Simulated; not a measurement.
ZnS in space group P6_3mc (No. 186; Pearson symbol hP16) under volume change, plane-wave PAW r²SCAN, shape and atoms relaxed at each volume.

| V (Å³/atom) | E − E(relaxed) (meV/atom) | P (GPa) | gap on the k-mesh (eV) |
|---|---|---|---|
| 17.808 | 45.9 | 9.09 | 3.17 |
| 18.395 | 19.3 | 5.56 | 3.01 |
| 18.982 | 4.6 | 2.55 | 2.86 |
| 19.570 | 0.0 | 0.00 | 2.72 |
| 20.157 | 4.1 | -2.18 | 2.58 |
| 20.744 | 15.6 | -4.03 | 2.45 |
| 21.331 | 33.3 | -5.61 | 2.33 |

What does a third-order Birch–Murnaghan fit give for V₀, B₀ and B′?

V₀ = 19.57 Å³/atom, B₀ = 78.5 GPa, B′ = 4.3.

How does the gap respond to pressure near equilibrium?

dE_g/d ln V ≈ -4.6 eV, so dE_g/dP = −(dE_g/d ln V)/B₀ ≈ 59 meV/GPa (for the gap sampled on this mesh).

The workflow started from a Materials Project entry (that database holds measured and hypothetical structures alike). Its sites differ from those of the usual phase in this space group: another stacking or structure type. Symmetry was held in the r²SCAN relaxation; whether a distortion lowers the energy is not shown.

Potentials: the later of the program's two PAW sets.
